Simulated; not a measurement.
# NdSb: no result

System: NdSb, an experimental structure (space group P4/mmm); the cell holds 2 atoms. The computed pressure is over 10 GPa in size, so the cell is far from the computed equilibrium volume. Source: COD entry 1526291, which need not be the ambient phase.

These are results of DFT, r2SCAN, PAW, plane waves, scalar-relativistic in a development build ahead of 0.2.0, not measurements.

```yaml
crystal:
  lattice:
    - [3.806, 0.0, 0.0]
    - [0.0, 3.806, 0.0]
    - [0.0, 0.0, 3.123]
  atoms:
    - { symbol: Sb, position: [0.5, 0.5, 0.5] }
    - { symbol: Nd, position: [0.0, 0.0, 0.0] }
hamiltonian:
  xc: r2scan
  pseudopotentials: { kind: paw }
basis:
  ecutwfc: 500
kpoints:
  mp_grid: { grid: [8, 8, 9] }
scf:
  occupations: { method: gaussian, width: 0.1 }
  lower_state_search: "off"
  algorithm: density_mixing
  max_iter: 50
  mixing: { algorithm: anderson, ndim: 1, beta: 0.4, preconditioner: kerker }
output:
  forces: true
  stress: true
```

The starting density is a sum of atomic densities.

Spin–orbit coupling is left out, so orbital moments of the f shell are missing. A semilocal functional without U tends to delocalise d and f electrons. Spin is off, though the compound may be magnetic.

Launched as:
```sh
dft run input.yaml --threads 2 --pin off --max-ram 5120MiB --backend cpu --events-out ev --progress --plain --runs-dir out
```

It took 16 s on 2 threads of AMD EPYC 9R14 (Zen 4), with other jobs on the host, peak memory 0.47 GiB.

```
SCF iter   1: F=-13832.262610 eV  HF=-13844.153737 eV  |F-HF|=1.19e1  |Δ(HF+E_count)|=         —  Δρ=1.23e-1  dr2=1.17e1  dr2_τ=8.48e-2  ethr=3.10e-3  ⟨swp⟩=4.8  Hψ=5810  notcnv=0
SCF iter   2: F=-13830.663674 eV  HF=-13844.652555 eV  |F-HF|=1.40e1  |Δ(HF+E_count)|=   4.99e-1  Δρ=1.97e-1  dr2=1.30e1  dr2_τ=1.54e-1  ethr=3.10e-3  ⟨swp⟩=3.5  Hψ=3928  notcnv=0
SCF iter   3: F=-13772.978032 eV  HF=-13846.915225 eV  |F-HF|=7.39e1  |Δ(HF+E_count)|=    2.26e0  Δρ=3.69e-1  dr2=6.73e1  dr2_τ=1.87e-1  ethr=3.10e-3  ⟨swp⟩=4.0  Hψ=4541  notcnv=0  defer=2
SCF iter   4: F=-13769.399618 eV  HF=-13859.697744 eV  |F-HF|=9.03e1  |Δ(HF+E_count)|=    1.28e1  Δρ=4.43e-1  dr2=8.57e1  dr2_τ=1.22e0  ethr=3.10e-3  ⟨swp⟩=8.2  Hψ=5831  notcnv=0  defer=24
SCF iter   5: F=-13653.916169 eV  HF=-13853.488289 eV  |F-HF|=2.00e2  |Δ(HF+E_count)|=    6.21e0  Δρ=6.13e-1  dr2=1.76e2  dr2_τ=6.30e-1  ethr=3.10e-3  ⟨swp⟩=6.3  Hψ=6438  notcnv=0  defer=36
SCF iter   6: F=-13747.792103 eV  HF=-13880.458492 eV  |F-HF|=1.33e2  |Δ(HF+E_count)|=    2.70e1  Δρ=5.10e-1  dr2=1.21e2  dr2_τ=2.54e0  ethr=3.10e-3  ⟨swp⟩=9.8  Hψ=6896  notcnv=0  defer=45
SCF iter   7: F=-13819.215190 eV  HF=-13844.472887 eV  |F-HF|=2.53e1  |Δ(HF+E_count)|=    3.60e1  Δρ=2.35e-1  dr2=2.17e1  dr2_τ=6.50e-1  ethr=3.10e-3  ⟨swp⟩=5.8  Hψ=6184  notcnv=0  defer=40
SCF iter   8: F=-13788.603323 eV  HF=-13849.685037 eV  |F-HF|=6.11e1  |Δ(HF+E_count)|=    5.21e0  Δρ=3.59e-1  dr2=5.66e1  dr2_τ=6.29e-1  ethr=3.10e-3  ⟨swp⟩=7.1  Hψ=5315  notcnv=0  defer=13
SCF iter   9: F=-13542.758120 eV  HF=-13859.706046 eV  |F-HF|=3.17e2  |Δ(HF+E_count)|=    1.00e1  Δρ=7.70e-1  dr2=2.79e2  dr2_τ=5.86e-1  ethr=3.10e-3  ⟨swp⟩=5.7  Hψ=5745  notcnv=1  defer=19
SCF iter  10: F=-13732.881566 eV  HF=-13896.410902 eV  |F-HF|=1.64e2  |Δ(HF+E_count)|=    3.67e1  Δρ=5.48e-1  dr2=1.46e2  dr2_τ=3.57e0  ethr=3.10e-3  ⟨swp⟩=8.5  Hψ=6660  notcnv=0  defer=18
[... 28 iterations left out ...]
SCF iter  39: F=-13837.755921 eV  HF=-13843.499892 eV  |F-HF|=5.74e0  |Δ(HF+E_count)|=   9.74e-1  Δρ=1.07e-1  dr2=5.02e0  dr2_τ=2.71e-2  ethr=9.47e-4  ⟨swp⟩=6.9  Hψ=5131  notcnv=0  defer=14
SCF iter  40: F=-13818.646084 eV  HF=-13845.019084 eV  |F-HF|=2.64e1  |Δ(HF+E_count)|=    1.52e0  Δρ=2.36e-1  dr2=2.48e1  dr2_τ=1.10e-1  ethr=9.47e-4  ⟨swp⟩=6.0  Hψ=5149  notcnv=1  defer=6
SCF iter  41: F=-13785.006776 eV  HF=-13850.101549 eV  |F-HF|=6.51e1  |Δ(HF+E_count)|=    5.08e0  Δρ=3.71e-1  dr2=6.15e1  dr2_τ=5.92e-1  ethr=9.47e-4  ⟨swp⟩=8.5  Hψ=6454  notcnv=1  defer=23
SCF iter  42: F=-13556.720136 eV  HF=-13859.238685 eV  |F-HF|=3.03e2  |Δ(HF+E_count)|=    9.14e0  Δρ=7.51e-1  dr2=2.69e2  dr2_τ=5.73e-1  ethr=9.47e-4  ⟨swp⟩=6.5  Hψ=6803  notcnv=0  defer=20
SCF iter  43: F=-13733.046433 eV  HF=-13894.381603 eV  |F-HF|=1.61e2  |Δ(HF+E_count)|=    3.51e1  Δρ=5.45e-1  dr2=1.45e2  dr2_τ=3.20e0  ethr=9.47e-4  ⟨swp⟩=8.1  Hψ=7106  notcnv=0  defer=13
SCF iter  44: F=-13842.532863 eV  HF=-13842.510325 eV  |F-HF|=2.25e-2  |Δ(HF+E_count)|=    5.19e1  Δρ=4.78e-2  dr2=4.96e-1  dr2_τ=6.88e-1  ethr=9.47e-4  ⟨swp⟩=7.1  Hψ=7018  notcnv=1  defer=44
SCF iter  45: F=-13841.777758 eV  HF=-13843.127007 eV  |F-HF|=1.35e0  |Δ(HF+E_count)|=   6.17e-1  Δρ=6.74e-2  dr2=1.53e0  dr2_τ=1.99e-2  ethr=9.47e-4  ⟨swp⟩=5.2  Hψ=4155  notcnv=0  defer=6
SCF iter  46: F=-13838.619806 eV  HF=-13843.518237 eV  |F-HF|=4.90e0  |Δ(HF+E_count)|=   3.91e-1  Δρ=1.00e-1  dr2=4.22e0  dr2_τ=3.83e-2  ethr=9.47e-4  ⟨swp⟩=6.8  Hψ=16023  notcnv=0
SCF iter  47: F=-13823.876850 eV  HF=-13844.684380 eV  |F-HF|=2.08e1  |Δ(HF+E_count)|=    1.17e0  Δρ=2.11e-1  dr2=1.96e1  dr2_τ=9.18e-2  ethr=9.47e-4  ⟨swp⟩=5.2  Hψ=13713  notcnv=0
SCF iter  48: F=-13791.290935 eV  HF=-13848.674464 eV  |F-HF|=5.74e1  |Δ(HF+E_count)|=    3.99e0  Δρ=3.50e-1  dr2=5.44e1  dr2_τ=5.19e-1  ethr=9.47e-4  ⟨swp⟩=5.5  Hψ=15916  notcnv=0
did not converge after 48 iterations: dr2 = 5.44e1 (threshold 1.00e-7), under the density mixer `anderson` [...]
```

Question: What is the cause, and what cures it?

Answer: The setting at fault is “linear mixing, β 0.4, Kerker”: with the default settings (MSR1 mixing, preconditioner Kerker) the same cell converges in 21 iterations, with no gap on the k-mesh. Simple mixing is stable only while β stays under 2 divided by the largest eigenvalue of the (preconditioned) dielectric matrix; here it overshoots. Changes that cure it: mixing history raised to 8 (20 iterations). Converges, but to another state than the default run: a switch to direct minimisation allowed after 20 iterations, with a limit of 50 (29 iterations, a free energy 99.3 meV/atom higher, pressure 17.5 GPa against 16.5). Makes the iteration stable but too slow for the limit: β lowered to 0.1 (not converged after 48 iterations). No help: preconditioner removed (cycles, last residual 4e+02 eV).
